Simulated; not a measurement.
NbSi₂:
```xyz
9
Lattice="4.8129 0.0000 0.0000 -2.4064 4.1681 0.0000 0.0000 0.0000 6.6126" Properties=species:S:1:pos:R:3 pbc="T T T"
Nb     1.2032     2.0840     4.4084
Nb    -1.2032     2.0840     2.2042
Nb     2.4064     0.0000     0.0000
Si     1.2580     3.5050     2.2042
Si     2.4064     2.8419     0.0000
Si    -1.2580     3.5050     4.4084
Si     1.1485     0.6631     2.2042
Si     0.0000     1.3261     0.0000
Si     3.6644     0.6631     4.4084
```

Relaxed with PBE. Special points in fractions of this cell's reciprocal vectors: Γ (0.000, 0.000, 0.000); M (0.500, 0.000, 0.000); K (0.333, 0.333, 0.000); A (0.000, 0.000, 0.500); L (0.500, 0.000, 0.500); H (0.333, 0.333, 0.500).

List the band energies nearest the Fermi level at these points for PBE (plane waves, PAW).

In eV from the Fermi level; about four levels below and three above (degenerate sets whole), none deeper than 8.9 eV; points with the same levels are listed once.

```json
[
 {"k": "Γ", "below": "-2.15 -1.93 -1.93 -1.04", "above": "0.76 3.13 3.18"},
 {"k": "M", "below": "-1.91 -1.91 -1.03 -0.71 -0.13", "above": "0.00 0.75 1.17"},
 {"k": "K", "below": "-1.76 -1.76 -1.58 -1.58 -1.57", "above": "0.32 0.32 0.43"},
 {"k": "A", "below": "-2.07 -1.56 -1.38 -1.38", "above": "0.93 0.93 2.68 2.68"},
 {"k": "L", "below": "-1.82 -1.67 -0.63 -0.27", "above": "1.39 1.77 2.26"},
 {"k": "H", "below": "-0.74 -0.74 -0.18 -0.18", "above": "0.78 1.97 2.12 2.12"}
]
```

Space group P6_422. The first step of the workflow began from a Materials Project structure, measured or hypothetical; the Crystallography Open Database files this formula in space group No. 181, but the cells were not matched. Its standing as an ambient phase is unchecked. The cell was relaxed with PBE under the symmetry of its start; its stability against distortions is not shown here. No spin polarisation was allowed. Scalar-relativistic: spin–orbit coupling is off unless named, which matters more the heavier the elements.

Potentials: the later of the program's two PAW sets.
